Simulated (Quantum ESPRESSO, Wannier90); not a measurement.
# Wannierisation of ZnSe (wurtzite)

```
begin unit_cell_cart
ang
    3.9968400109    0.0000000000    0.0000000000
   -1.9984200054    3.4613649843    0.0000000000
    0.0000000000    0.0000000000    6.5695500000
end unit_cell_cart
begin atoms_frac
Zn   0.3333333333 -0.3333333333  0.0005200000
Zn  -0.3333333333  0.3333333333 -0.4994800000
Se   0.3333333333 -0.3333333333  0.3744800000
Se  -0.3333333333  0.3333333333 -0.1255200000
end atoms_frac
```

Materials Project entry mp-380; symmetrised, unrelaxed at this level. COD (Crystallography Open Database) has the formula in 2 space groups, this one among them (matched by group alone). Method: PBEsol plane waves in Quantum ESPRESSO 7.5 (PseudoDojo norm-conserving files, 69 Ry, spinors with spin-orbit coupling), Bloch states on a 4×4×4 mesh through Γ, Wannier90 4.0.1. Density: 12×12×6 mesh, cold smearing 0.01 Ry.

A tight-binding model is made by disentanglement and projection with no localisation steps (num_iter = 0), so the 32 orbitals stay atom-like: hydrogen-like Zn: s;p; Se: s;p, axes along x, y, z; frozen window up to 2.59 eV relative to the valence-band maximum. It follows pw.x to 14 meV rms for states up to 2.1 eV relative to the valence-band maximum. Matrix elements depend on this choice of orbitals and windows. Bands 41–60 (Zn 3d 95 %, Se 4p 4 %) lie between the kept ones and are excluded.

**Question.** What are the on-site energies relative to the valence-band maximum, and how fast do the hoppings decay?

**Answer.** 
| atom | orbitals | energy (eV) |
|---|---|---|
| Zn1 | s↑ s↓ | 0.25 |
| Zn1 | pz↑ pz↓ | 5.45 |
| Zn1 | px↑ px↓ py↑ py↓ | 5.51 |
| Zn2 | s↑ s↓ | 0.25 |
| Zn2 | pz↑ pz↓ | 5.45 |
| Zn2 | px↑ px↓ py↑ py↓ | 5.51 |
| Se3 | s↑ s↓ | -10.69 |
| Se3 | pz↑ pz↓ | 0.42 |
| Se3 | px↑ px↓ py↑ py↓ | 0.39 |
| Se4 | s↑ s↓ | -10.69 |
| Se4 | pz↑ pz↓ | 0.42 |
| Se4 | px↑ px↓ py↑ py↓ | 0.39 |

```tsv
distance of the centres (Å)	largest modulus (eV)
2–3	2.9
3–4	0.47
4–5	0.24
5–6	0.033
```
